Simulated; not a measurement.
Unnamed-code input:

Unnamed-code input:
```yaml
crystal:
  lattice:
    - [5.1025390349, 0.0, 0.0]
    - [0.0, 5.1025390349, 0.0]
    - [0.0, 0.0, 5.1025390349]
  atoms:
    - { symbol: Al, position: [0.0, 0.0, 0.0] }
    - { symbol: Al, position: [0.5, 0.5, 0.5] }
    - { symbol: Al, position: [0.25, 0.0, 0.5] }
    - { symbol: Al, position: [0.75, 0.0, 0.5] }
    - { symbol: Al, position: [0.5, 0.25, 0.0] }
    - { symbol: Al, position: [0.5, 0.75, 0.0] }
    - { symbol: Al, position: [0.0, 0.5, 0.25] }
    - { symbol: Al, position: [0.0, 0.5, 0.75] }
kpoints:
  mp_grid: { grid: [8, 8, 8] }
basis: { xc_grid: 2 }
hamiltonian:
  xc: pbesol
  pseudopotentials: { kind: paw }
scf:
  occupations: { method: gaussian, width: 0.1 }
relax:
  f_tol: 0.002
  max_steps: 60
  cell: { stress_tol: 0.015 }
output: { eigenvalues: true }
```

Output (shortened):

```
Relaxation: its limit of steps is 60 (relax.max_steps)
Pseudopotentials: kind: paw
Pseudopotential: Al, paw, valence charge 3
Functional definition: PBEsol
Crystal: 8 atoms, lattice volume = 132.849 Å³
Basis set: ecut = 420 eV, 2553 PW (Γ), exchange–correlation on 72×72×72 points (8 copies of the dense FFT grid, shifted against one another)
Bands: 20, of which v1, the nominal top of the filled ones, is band 12 counted from 1 (11 counted from 0)
Symmetry: 48 space group operations
Space group: Pm-3n (ITA 223), of the structure as read, at distance tolerance 5.1e-5 Å
k-points: 35 of 512
PAW frozen core: Al, regenerated for the run's functional, and the local potential with it
Initial wavefunctions: pseudopotential atomic-orbital guess
Eigensolver: davidson
Functional: x = pbesol(κ = 0.804, μ = 0.12345679012345678), c = pbesol(β = 0.046)
SCF iter   1: F=—  HF=-4195.742766 eV  |F-HF|=—  |Δ(HF+E_count)|=         —  Δρ=9.21e-4  dr2=7.53e-4  ethr=1.77e-3  ⟨swp⟩=6.3  Hψ=4064  notcnv=0
all-band conjugate gradients solve this SCF's bands
preconditioner: auto → Kerker (q_TF=auto, 2.051 Å⁻¹)
SCF iter   2: F=—  HF=-4195.742905 eV  |F-HF|=—  |Δ(HF+E_count)|=   1.39e-4  Δρ=5.52e-4  dr2=2.90e-4  ethr=3.14e-6  ⟨swp⟩=1.9  Hψ=1125  notcnv=0
SCF iter   3: F=—  HF=-4195.742935 eV  |F-HF|=—  |Δ(HF+E_count)|=   3.06e-5  Δρ=3.48e-5  dr2=1.40e-6  ethr=1.21e-6  ⟨swp⟩=2.0  Hψ=1010  notcnv=0
SCF iter   4: F=—  HF=-4195.743051 eV  |F-HF|=—  |Δ(HF+E_count)|=   1.16e-4  Δρ=1.01e-5  dr2=1.47e-7  ethr=5.83e-9  ⟨swp⟩=2.4  Hψ=1059  notcnv=0
iter 5 did not close the SCF: its close was put off for the readings that it lacked (scf_convergence_deferred on its scf_iter line)
SCF iter   5: F=-4195.743051 eV  HF=-4195.743051 eV  |F-HF|=3.96e-9  |Δ(HF+E_count)|=   5.70e-8  Δρ=2.22e-6  dr2=6.66e-9  ethr=6.12e-10  ⟨swp⟩=1.3  Hψ=721  notcnv=0
SCF iter   6: F=-4195.743051 eV  HF=-4195.743051 eV  |F-HF|=2.00e-11  |Δ(HF+E_count)|=   3.59e-9  Δρ=2.17e-7  dr2=6.06e-11  ethr=2.78e-11  ⟨swp⟩=4.5  Hψ=2701  notcnv=0
SCF 1 converged in 6 iterations: F = -4195.743051 eV  dr2 = 6.06e-11
relax step   1: F+E_penalty+E_count = -4195.74305066 eV  Δ(F+E_penalty+E_count) = +0.000e0 eV  max|allowed force component| = 1.764e-17 eV/Å  Δτ_max = 0.0000 Å  P = -0.118 GPa  Ω = 132.849 Å³  (6 SCF iters, dr2 threshold 1.00e-7 eV, accepted)
density extrapolation: transplant  |δρ|_rms = 2.309e-2 e/Å³  SAD shift = 3.498e-4 e/Å³
Crystal: 8 atoms, lattice volume = 132.607 Å³
Initial density: handed on by an earlier stage of this run
Initial wavefunctions: those handed on with the density
iter 1 solved again at ethr=1.20e-8 eV; its pass at ethr=3.10e-3 eV (dr2=2.88e-6 eV) is discarded
SCF iter   1: F=—  HF=-4195.743078 eV  |F-HF|=—  |Δ(HF+E_count)|=         —  Δρ=5.01e-5  dr2=3.46e-6  ethr=1.20e-8  ⟨swp⟩=2.3  Hψ=4714  notcnv=0
preconditioner: auto → Kerker (q_TF=auto, 2.052 Å⁻¹)
SCF iter   2: F=—  HF=-4195.743196 eV  |F-HF|=—  |Δ(HF+E_count)|=   1.18e-4  Δρ=3.23e-5  dr2=1.45e-6  ethr=1.20e-8  ⟨swp⟩=2.0  Hψ=1091  notcnv=0
SCF iter   3: F=-4195.743194 eV  HF=-4195.743195 eV  |F-HF|=1.91e-8  |Δ(HF+E_count)|=   1.20e-6  Δρ=4.58e-6  dr2=2.93e-8  ethr=1.45e-10  ⟨swp⟩=3.0  Hψ=2376  notcnv=0
SCF 2 converged in 3 iterations: F = -4195.743194 eV  dr2 = 2.93e-8
relax step   2: F+E_penalty+E_count = -4195.74319449 eV  Δ(F+E_penalty+E_count) = -1.438e-4 eV  max|allowed force component| = 1.395e-17 eV/Å  Δτ_max = 0.0000 Å  P = +0.025 GPa  Ω = 132.607 Å³  energy of the carried Pulay correction = +7.303e-5 eV  (3 SCF iters, dr2 threshold 3.48e-8 eV, accepted)
density extrapolation: transplant  |δρ|_rms = 2.313e-2 e/Å³  SAD shift = 6.085e-5 e/Å³
Crystal: 8 atoms, lattice volume = 132.649 Å³
iter 1 solved again at ethr=8.56e-11 eV; its pass at ethr=3.10e-3 eV (dr2=2.05e-8 eV) is discarded
SCF iter   1: F=—  HF=-4195.743065 eV  |F-HF|=—  |Δ(HF+E_count)|=         —  Δρ=5.42e-6  dr2=3.12e-8  ethr=8.56e-11  ⟨swp⟩=2.6  Hψ=4804  notcnv=0
preconditioner: auto → Kerker (q_TF=auto, 2.052 Å⁻¹)
SCF iter   2: F=—  HF=-4195.743185 eV  |F-HF|=—  |Δ(HF+E_count)|=   1.20e-4  Δρ=2.96e-6  dr2=1.17e-8  ethr=8.56e-11  ⟨swp⟩=2.0  Hψ=1129  notcnv=0
SCF iter   3: F=-4195.743185 eV  HF=-4195.743185 eV  |F-HF|=3.18e-10  |Δ(HF+E_count)|=   2.68e-8  Δρ=9.97e-7  dr2=1.06e-9  ethr=6.44e-12  ⟨swp⟩=2.5  Hψ=2428  notcnv=0
SCF 3 converged in 3 iterations: F = -4195.743185 eV  dr2 = 1.06e-9
relax step   3: F+E_penalty+E_count = -4195.74318504 eV  Δ(F+E_penalty+E_count) = +9.449e-6 eV  max|allowed force component| = 1.561e-17 eV/Å  Δτ_max = 0.0000 Å  P =  0.000 GPa  Ω = 132.649 Å³  energy of the carried Pulay correction = +6.033e-5 eV  (3 SCF iters, dr2 threshold 1.54e-9 eV, accepted)
Crystal: 8 atoms, lattice volume = 132.649 Å³
Initial wavefunctions: pseudopotential atomic-orbital guess (no wavefunctions were taken with the density)
iter 1 solved again at ethr=8.48e-9 eV; its pass at ethr=3.10e-3 eV (dr2=2.03e-6 eV) is discarded
SCF iter   1: F=—  HF=-4195.742991 eV  |F-HF|=—  |Δ(HF+E_count)|=         —  Δρ=3.44e-6  dr2=9.86e-9  ethr=8.48e-9  ⟨swp⟩=3.3  Hψ=6066  notcnv=0
preconditioner: auto → Kerker (q_TF=auto, 2.052 Å⁻¹)
SCF iter   2: F=—  HF=-4195.743111 eV  |F-HF|=—  |Δ(HF+E_count)|=   1.20e-4  Δρ=8.31e-7  dr2=4.27e-10  ethr=4.11e-11  ⟨swp⟩=2.8  Hψ=1379  notcnv=0
SCF iter   3: F=—  HF=-4195.743111 eV  |F-HF|=—  |Δ(HF+E_count)|=  8.19e-12  Δρ=5.11e-7  dr2=1.80e-10  ethr=1.78e-12  ⟨swp⟩=1.0  Hψ=700  notcnv=0
SCF iter   4: F=-4195.743111 eV  HF=-4195.743111 eV  |F-HF|=1.82e-12  |Δ(HF+E_count)|=  1.27e-11  Δρ=3.09e-8  dr2=6.49e-13  ethr=1.00e-12  ⟨swp⟩=4.1  Hψ=2986  notcnv=0
SCF 4 converged in 4 iterations: F = -4195.743111 eV  dr2 = 6.49e-13
relax step   4: F+E_penalty+E_count = -4195.74311126 eV  Δ(F+E_penalty+E_count) = +7.378e-5 eV  max|allowed force component| = 2.074e-17 eV/Å  Δτ_max = 0.0000 Å  P = -0.001 GPa  Ω = 132.649 Å³  stress off target by 9.79e-4 GPa  SCF on the basis re-selected at this cell (its energy is not comparable with the rows above)  (4 SCF iters)
basis re-selected at this cell: Δ(F+E_penalty+E_count) = +7.378e-5 eV, ΔP = -0.001 GPa vs the last step
the relaxation is at rest under the 48 symmetry operations that the run kept from its start: a minimum is not shown …
SCF converged after 4 iterations
Stability not checked (too_few_readings)
Free energy (F): -4195.743111 eV
Harris-Foulkes:  -4195.743111 eV  (|F-HF|=1.82e-12)
Internal energy: -4195.727076 eV  (E = F + TS)
E sigma→0 (E₀):  -4195.735093 eV
Entropy (-TS):   -0.016036 eV (-2.004 meV/atom)
Fermi energy:    7.870116 eV
--- Per-component energies (eV) ---
  E_band       = 82.024922
  E_kinetic    = 182.805860
  E_local      = 75.091548  (includes V_loc(G=0)·N_el)
  E_nonlocal   = 83.796350
  E_hartree    = 1.290695
  E_xc         = -315.194607
  E_vxc        = -233.161545  (∫ρ·V_xc dr)
  E_paw        = -3637.843043  (= ΣΔE_a)
  E_vpaw       = -29.088658  (= ΣTr[D̂ρ^β])
  E_aug_tail   = -0.000020  (compensation charges beyond the density's cutoff)
  E_ewald      = -585.826969
  E_core_change = 0.153112  (= ΣΔE_core)
  E_smearing   = -0.016036  (= −TS)
  E_closure    = 0.000000  (closes the sum)
  Σ components = -4195.743111   (vs F -4195.743111, Δ=0.00e0)
  [band-id]    e_kinetic+e_local+e_nonlocal+2·e_hartree+e_vxc+e_vpaw+e_augmentation_tail = 82.024923   (vs E_band 82.024922, Δ=6.96e-7)
--- Forces (eV/Å), atoms counted from 1 ---
  atom   1  Al     0.00000000     0.00000000     0.00000000
  atom   2  Al     0.00000000     0.00000000     0.00000000
  atom   3  Al     0.00000000     0.00000000     0.00000000
  atom   4  Al     0.00000000     0.00000000     0.00000000
  atom   5  Al     0.00000000     0.00000000     0.00000000
  atom   6  Al     0.00000000     0.00000000     0.00000000
  atom   7  Al     0.00000000     0.00000000     0.00000000
  atom   8  Al     0.00000000     0.00000000     0.00000000
  max |Σ_I F_I| component: 1.79e-17 eV/Å
--- Stress (GPa, compression-positive) ---
       -0.000979       0.000000       0.000000
        0.000000      -0.000979       0.000000
        0.000000       0.000000      -0.000979
  P = ⅓ Tr σ = -0.0010 GPa (-0.010 kbar)
  The stress holds the Pulay correction. Without it, at fixed plane waves, as pw.x and ABINIT print it: P = -0.0495 GPa
  The stress includes an estimate of the error left by incomplete SCF convergence (largest component  0.0000 GPa; it does not cover the PAW one-centre terms).
--- Band table (eV; the first three rows and the last of 35) ---
  k-point 0: bands = ["-3.2630", "2.1016", "2.1016", "2.1023", "2.5079", "2.5079", "2.5079", "6.7372", "6.7372", "7.1422", "7.1422", "7.1422", "8.0502", "8.0502", "8.0502", "8.4656", "8.4656", "8.4656", "8.8275", "12.1219"]
  k-point 1: bands = ["-3.1743", "1.0077", "2.1871", "2.1876", "2.5918", "2.5918", "3.7485", "6.0524", "6.1097", "6.4912", "6.4912", "7.3938", "7.9265", "7.9265", "8.1338", "9.2299", "9.4717", "9.4717", "9.4848", "11.4762"]
  k-point 2: bands = ["-2.9085", "-0.1076", "2.4427", "2.4433", "2.8430", "2.8430", "4.9786", "5.0947", "5.4797", "5.4950", "5.4950", "7.6767", "8.1309", "8.1309", "8.3845", "10.2306", "10.6518", "10.6518", "10.8183", "10.9626"]
  k-point 34: bands = ["0.9244", "0.9244", "0.9244", "0.9244", "0.9244", "0.9244", "0.9527", "0.9527", "10.9995", "10.9995", "10.9995", "10.9995", "10.9995", "10.9995", "11.0624", "11.0624", "11.0624", "11.0624", "11.5178", "11.5178"]
  band table: 20 of 20 bands, residual norms ≤ 1.0e-3 eV
--- Relaxed structure (3 steps of the walk, 3 accepted, 1 SCFs on fresh bases) ---
  F+E_penalty+E_count = -4195.74311126 eV   max|allowed force component| = 2.074e-17 eV/Å   (the final SCF, on the basis selected at the relaxed cell)
to start a new deck from the relaxed geometry:
  cell:  # Å, volume = 132.6487 Å³
    - [5.099970157402847, 0.0, 0.0]
    - [0.0, 5.099970157402847, 0.0]
    - [0.0, 0.0, 5.099970157402847]
  atoms:
    - { symbol: Al, position: [0.0, 0.0, 0.0] }
    - { symbol: Al, position: [0.5, 0.5, 0.5] }
    - { symbol: Al, position: [0.25, 0.0, 0.5] }
    - { symbol: Al, position: [0.7499999999999999, 0.0, 0.5] }
    - { symbol: Al, position: [0.5, 0.25, 0.0] }
    - { symbol: Al, position: [0.5, 0.7499999999999999, 0.0] }
    - { symbol: Al, position: [0.0, 0.5, 0.25] }
    - { symbol: Al, position: [0.0, 0.5, 0.7499999999999999] }
```

Cost: around 18 core-seconds (rough) on shared cores.

The start of the workflow was typed in or built on a structure type; neither database checked (COD, Materials Project) lists it. It is not the phase usual at ambient conditions (space group No. 225). The PBEsol relaxation kept the symmetry of its start; its stability against distortions is not shown here.

Potentials: the later of the program's two PAW sets.

The unnamed code is a plane-wave DFT program.
